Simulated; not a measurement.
## Property card for SiRu

SiRu (CsCl type, Pm-3m), a = b = c = 2.914 Å, α = β = γ = 90.00°.

Space group Pm-3m (No. 221), CsCl type; conventional cell a = b = c = 2.914 Å, α = β = γ = 90.00°.

Method: DFT-r²SCAN with PAW potentials. Geometry: relaxed at this level of theory. Other levels are named where they apply.

### Cell and energy

Volume per atom: 12.37 Å³
Density: 8.67 g/cm³
Formation energy from the elements (no fitted shifts): -650 meV/atom

### Electronic structure

* **Electronic character**: metallic (no gap)
* **Density of states at the Fermi level**: 0.10 states/eV per atom (mean over ±0.08 eV)
* **Gap with spin–orbit coupling**: none (metallic)

### Mechanics

- Bulk modulus (Birch–Murnaghan fit): 281 GPa
- Pressure derivative B′: 4.7

### Charges

Bader charges: Si +0.77, Ru -0.77 e

The workflow started from a Materials Project entry (that database holds measured and hypothetical structures alike); the Crystallography Open Database copy checked does not list it. Whether it is the stable phase at ambient conditions was not checked. The cell was relaxed with r²SCAN under the symmetry of its start; whether a distortion lowers the energy is not shown. The run is not spin-polarised. The references are the lowest solids computed at this level, not always the standard phases. Spin–orbit coupling is left out wherever it is not named.

Potentials: the earlier of the program's two PAW sets.
